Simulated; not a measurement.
A starting guess for GeMo:

```
CELL_PARAMETERS angstrom
      3.52652     0.00000     0.00000
     -1.76326     3.05405     0.00000
      0.00000     0.00000     3.44170
ATOMIC_POSITIONS crystal
  Mo 0.00000 0.00000 0.00000
  Ge 0.66667 0.33333 0.50000
```

**Question.** What pressure does DFT-PBE with PAW potentials find here?

**Answer.** -15.7 GPa.

**Question.** Cell and atoms are relaxed under the start's symmetry. What changes?

**Answer.** The volume shrinks by 13.3 % and the energy changes by -175 meV/atom; space group P-6m2. Structure at the end of this first relaxation, on a coarse k-mesh:
```
CELL_PARAMETERS angstrom
      3.21540     0.00000     0.00000
     -1.60770     2.78462     0.00000
      0.00000     0.00000     3.58940
ATOMIC_POSITIONS crystal
  Mo 0.00000 0.00000 0.00000
  Ge 0.66667 0.33333 0.50000
```

The cell is a constructed one: a structure type filled with these elements; neither database checked (COD, Materials Project) lists it. Whether it is the stable phase at ambient conditions was not checked. Symmetry was held in the PBE relaxation; whether a distortion lowers the energy is not shown. No spin polarisation was allowed.

Potentials: the later of the program's two PAW sets.
